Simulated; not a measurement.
LiIn(PSe3)2: a form to analyse

A model phase of LiIn(PSe$_{3}$)$_{2}$ is trigonal.

Simulated powder pattern, Fe Kα, λ = 1.93735 Å (kinematic, ideal powder, no thermal factors, no anomalous dispersion; the 18 strongest lines at most, above 1 %, up to 2θ = 90°):

```
2θ (°)  I/Imax (%)
------  ----------
16.81          9.5
20.23          6.9
21.93          4.3
26.42          6.9
32.63           10
34.00           19
39.45          100
41.13          2.8
47.84          6.9
49.91           29
61.83          2.9
63.59           27
64.51           20
71.56          4.7
72.47          3.8
74.10           12
77.47           15
84.90          6.6
```

Problem. What lattice and cell parameters give these lines?

Solution. Centring P, a = b = 6.3689 Å, c = 13.2541 Å, α = β = 90.00°, γ = 120.00°. Lines: 16.81° (0002), 20.23° (1 0 -1 0), 21.93° (1 0 -1 1), 26.42° (1 0 -1 2), 32.63° (1 0 -1 3), 34.00° (0004), 39.45° (1 1 -2 2)+(2 -1 -1 2), 41.13° (2 0 -2 0), 47.84° (1 0 -1 5), 49.91° (2 -1 -1 4)+(1 1 -2 4), 61.83° (3 -1 -2 3)+(2 1 -3 3), 63.59° (3 0 -3 0), 64.51° (2 -1 -1 6)+(1 1 -2 6), 71.56° (0008), 72.47° (2 1 -3 5)+(3 -1 -2 5), 74.10° (3 0 -3 4), 77.47° (4 -2 -2 2)+(2 2 -4 2), 84.90° (2 2 -4 4)+(4 -2 -2 4). The structure behind the pattern has space group P-31c (No. 163); the lines alone need not fix it.

The structure was relaxed: PBE+D3(BJ), not spin-polarised. This is a model phase: the elements were set into a structure type, and it need not exist. Analysis: spglib and pymatgen, 0.01 Å.
